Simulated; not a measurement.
## CeTe2: what a change of basis.xc_grid, kpoints.mp_grid.grid does

Level of theory: PBE+U (Ce 5 eV), no spin polarisation, scalar-relativistic; plane waves to 420 eV (PAW set soft_2), k-mesh 8×8×4. These are the settings of the reference run.

Cell:

```cif
data_structure
_symmetry_space_group_name_H-M 'P 1'
_symmetry_Int_Tables_number 1
_cell_length_a 4.5563
_cell_length_b 4.5563
_cell_length_c 9.0951
_cell_angle_alpha 90.000
_cell_angle_beta 90.000
_cell_angle_gamma 90.000
_cell_volume 188.81
loop_
_atom_site_label
_atom_site_type_symbol
_atom_site_fract_x
_atom_site_fract_y
_atom_site_fract_z
_atom_site_occupancy
Ce1 Ce 0.50000 0.00000 0.26731 1
Ce2 Ce 0.00000 0.50000 0.73269 1
Te1 Te 0.50000 0.00000 0.63259 1
Te2 Te 0.00000 0.50000 0.36741 1
Te3 Te 0.00000 0.00000 0.00000 1
Te4 Te 0.50000 0.50000 0.00000 1
```

The reference run of this cell is solved again as a single point with these keys changed:

| key | reference run | changed run |
| --- | --- | --- |
| basis.xc_grid | not typed | 3 |
| kpoints.mp_grid.grid | [8, 8, 4] | [12, 12, 6] |

Does this change matter?



| quantity | reference run | changed run |
| --- | --- | --- |
| energy, changed less reference (meV an atom) | 0 | 1.6 |
| pressure (GPa) | 0.0 | 0.0 |
| largest force (eV/Å) | 0.00 | 0.00 |
| gap on the mesh (eV) | 0.00 | 0.00 |

The energy moves by 1.6 meV an atom (0.01 eV for the cell). It took 19 iterations.

Caveats: the reference run: bands were filled unevenly over the k points at some point of the run; a single point, atoms not relaxed again.

Of two timed runs behind this (inputs of 6 atoms), the shorter took 29 s of wall time and the longer 30 s, on 8 threads of Arm Neoverse V2. Of these: PBE+U cell relaxation, 29 s. Launch command: `dft run input.yaml --threads 8 --pin off --max-ram 14336MiB --backend cpu --events-out ev --progress --plain --runs-dir out`. The hosts were shared, and the program was a development build.
